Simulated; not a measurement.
Two-dimensional PtSO (1H layer)

A guessed layer is relaxed in its plane on PAW files, symmetry kept. The start:

```
Pt O S
1.0
     3.13300    0.00000    0.00000
    -1.56650    2.71326    0.00000
     0.00000    0.00000   22.00000
Pt O S
1 1 1
Direct
  0.00000 0.00000 0.50000
  0.33333 0.66667 0.57011
  0.33333 0.66667 0.42989
```

Computed with an electronic-structure code; functional r²SCAN, scalar-relativistic. Settings: a Γ-centred 12×12×1 k mesh, Fermi–Dirac smearing of 0.02 eV, no spin polarisation. Methods: LAPW: all electrons, basis error target 1 meV/atom; PAW: frozen-core files, cutoff 500 eV.

The relaxation takes a 12×12×1 mesh and no images along the normal. Single points take 16 Å of vacuum and a dipole correction. Whether the layer is stable against distortions or other structures wasn't tested.

Spin–orbit coupling is left out, which matters for the heavy atoms. The PAW files were made under PBE. Where bands touch without spin–orbit coupling, it can open a gap.

**Question.** What geometry does it relax to?

**Answer.** a = 3.341 Å, 2.391 Å between the outer atoms, shortest distance 2.253 Å. LAPW, relaxing on from there, ends at a = 3.341 Å. The cell:
```xyz
3
Lattice="3.3412 0.0000 0.0000 -1.6706 2.8935 0.0000 0.0000 0.0000 18.3910" Properties=species:S:1:pos:R:3 pbc="T T T"
Pt    0.0000    0.0000    9.1634
O     0.0000    1.9290   10.3910
S     0.0000    1.9290    8.0000
```

**Question.** What are its gap and its levels against the vacuum?

**Answer.** LAPW: gap 0.66 eV, valence top 8.13 eV below the vacuum level of the top face, vacuum step 3.36 eV. PAW: gap 0.66 eV, valence top 8.13 eV below the vacuum level of the top face, vacuum step 3.36 eV.

**Question.** How does its energy compare with the elements (O O2 gas, Pt fcc, S S6 rings)?

**Answer.** It lies at +0.363 eV/atom by LAPW and +0.364 eV/atom by PAW. The functional lacks long-range dispersion, which matters for the layered or molecular reference states. S6 rings stand in for α-S8.

**Question.** What changes if relativity is switched off, at the same positions?

**Answer.** LAPW then gives: gap 0.55 eV, valence top 8.14 eV below the vacuum level of the top face, vacuum step 3.21 eV.

**Question.** A field of 0.2 V/Å is applied along the normal, atoms held. What follows?

**Answer.** LAPW finds an induced dipole of 0.0421 e·Å a cell (PAW 0.0420), that is 3.94 Å for 4πα over the area, against 2.39 Å between the outer atoms; the gap is 0.64 eV (PAW 0.64 eV).

**Question.** Both vectors of the plane are scaled by 0.97, heights and fractions held. What does LAPW give?

**Answer.** The energy rises by 35.2 meV/atom, the mean stress in the plane is 6.3 N/m (positive in compression), and the sheet is: gap 0.69 eV, valence top 8.20 eV below the vacuum level of the top face, vacuum step 3.53 eV. Read as harmonic, ΔE/(A·ε²) = C11 + C12 ≈ 190 N/m with the atoms clamped, a rough figure, since a strain of this size isn't harmonic.

Timing: 9 timed runs behind this (inputs of 3 atoms) took 31 s to 4.1 min of wall time each (median 3.1 min), on one thread of Arm Neoverse V1. Launch command: `dft run input.yaml --threads 1 --pin off --max-ram 3584MiB --backend cpu --events-out ev --progress --plain --runs-dir out`. The hosts were shared, and the program was a development build.
